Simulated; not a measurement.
Relaxing TaNb5Ru2

Level of theory: DFT PBE, scalar-relativistic, plane waves, PAW. Settings: 420 eV cutoff, 8×8×6 k-mesh, Gaussian smearing of 0.10 eV, no spin polarisation.

What was changed: 5 of 6 Ta sites taken by Nb, cell and atoms relaxed.

Spin–orbit coupling is left out, which can shift energies with elements as heavy as these.

Command:

```bash
dft run input.yaml --threads 1 --pin off --max-ram 2560MiB --backend cpu --events-out ev --progress --plain --runs-dir out
```

Input:

```yaml
crystal:
  lattice:
    - [3.2277509589, 3.2277509589, 0.0]
    - [-3.2277509589, 3.2277509589, 0.0]
    - [0.0, 0.0, 6.4555019178]
  atoms:
    - { symbol: Nb, position: [0.5, 0.0, 0.25] }
    - { symbol: Nb, position: [0.0, 0.5, 0.75] }
    - { symbol: Nb, position: [0.5, 0.0, 0.75] }
    - { symbol: Ta, position: [0.0, 0.5, 0.25] }
    - { symbol: Nb, position: [1.0, 0.0, 0.5] }
    - { symbol: Nb, position: [0.5, 0.5, 0.0] }
    - { symbol: Ru, position: [0.5, 0.5, 0.5] }
    - { symbol: Ru, position: [0.0, 0.0, 0.0] }
basis:
  ecutwfc: 420
kpoints:
  mp_grid: { grid: [8, 8, 6] }
hamiltonian:
  xc: pbe
scf:
  occupations: { method: gaussian, width: 0.1 }
output:
  forces: true
  stress: true
  eigenvalues: true
relax:
  adjacent_minimum: "off"
  f_tol: 0.015
  max_steps: 60
  cell: { stress_tol: 0.15 }
```

F is the free energy. Steps run on the plane waves of an earlier cell, but the last one, and at times one on the way, on a freshly chosen basis, so a repeated geometry can differ a little in energy.

Steps:

| step | F − F(1) (eV) | largest force component (eV/Å) | V (Å³/atom) | P (GPa) |
| --- | --- | --- | --- | --- |
| 1 | 0.0000 | 0.132 | 16.814 | -0.20 |
| 2 | 0.0041 | 0.281 | 16.754 | 0.57 |
| 3 | -0.0027 | 0.024 | 16.801 | -0.03 |
| 4 | -0.0028 | 0.011 | 16.799 | -0.01 |
| 5 | -0.0027 | 0.011 | 16.799 | -0.01 |

Relaxed structure:

```
CELL_PARAMETERS angstrom
3.22569 3.22569 0.00000
-3.22569 3.22569 0.00000
0.00000 0.00000 6.45780
ATOMIC_POSITIONS crystal
Nb 0.50000 0.00000 0.25000
Nb 0.00000 0.50000 0.75000
Nb 0.50000 0.00000 0.75000
Ta 0.00000 0.50000 0.25000
Nb 0.00000 0.00000 0.50175
Nb 0.50000 0.50000 0.99825
Ru 0.50000 0.50000 0.49816
Ru 0.00000 0.00000 0.00184
```

It takes space group P-4m2 (No. 115, tetragonal). Conventional cell: a = 4.562 Å, b = 4.562 Å, c = 6.458 Å, α = 90.00°, β = 90.00°, γ = 90.00°. Nb (site symmetry -4m2) has 4 Ru at 2.79 Å and 4 Nb at 2.80 Å as nearest neighbours. Nb (site symmetry -4m2) is surrounded by 4 Nb at 2.79 Å and 4 Ru at 2.80 Å. Nb (site symmetry -4m2) is surrounded by 4 Nb at 2.79 Å and 4 Ru at 2.80 Å. Around Ta (site symmetry -4m2) lie 4 Ru at 2.79 Å and 4 Nb at 2.80 Å. Around Nb (site symmetry 2mm) lie 6 Nb at 2.79 to 2.80 Å and 2 Ta at 2.80 Å. Ru (site symmetry 2mm) has 6 Nb at 2.79 to 2.80 Å and 2 Ta at 2.79 Å as nearest neighbours.

The run converged. The run took 5.2 min on 1 thread of Arm Neoverse V1 (shared host), peak memory 0.65 GiB.